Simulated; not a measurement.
SrZrO$_{3}$:
```cif
data_O3SrZr
_chemical_formula_sum 'Sr1 Zr1 O3'
_space_group_name_H-M_alt 'Pm-3m'
_space_group_IT_number 221
_space_group_name_Hall '-P 4 2 3'
_cell_length_a 4.09581
_cell_length_b 4.09581
_cell_length_c 4.09581
_cell_angle_alpha 90.000
_cell_angle_beta 90.000
_cell_angle_gamma 90.000
loop_
_atom_site_label
_atom_site_type_symbol
_atom_site_symmetry_multiplicity
_atom_site_Wyckoff_symbol
_atom_site_fract_x
_atom_site_fract_y
_atom_site_fract_z
_atom_site_occupancy
Sr1 Sr 1 b 0.50000 0.50000 0.50000 1
Zr1 Zr 1 a 0.00000 0.00000 0.00000 1
O1 O 3 d 0.00000 0.00000 0.50000 1
```

Relaxed with LDA.

Q: Decompose the optical modes at the zone centre into irreducible representations, and say which are infrared and Raman allowed.

A: Point group m-3m: Γ_opt = 3T1u + T2u. Infrared: T1u. Raman: none.

Q: Assign frequencies (DFPT, DFT-LDA with PAW potentials; without the LO–TO term).

A: T1u 95i, T2u 54, T1u 193, T1u 595 cm⁻¹.

The first step of the workflow began from a Materials Project structure, measured or hypothetical; the Crystallography Open Database files this formula in space group No. 221, but the cells were not matched. Its standing as an ambient phase is unchecked. The LDA relaxation kept the symmetry of its start. At this level the phase is dynamically unstable (imaginary phonons). The run is not spin-polarised.

Potentials: the later of the program's two PAW sets.
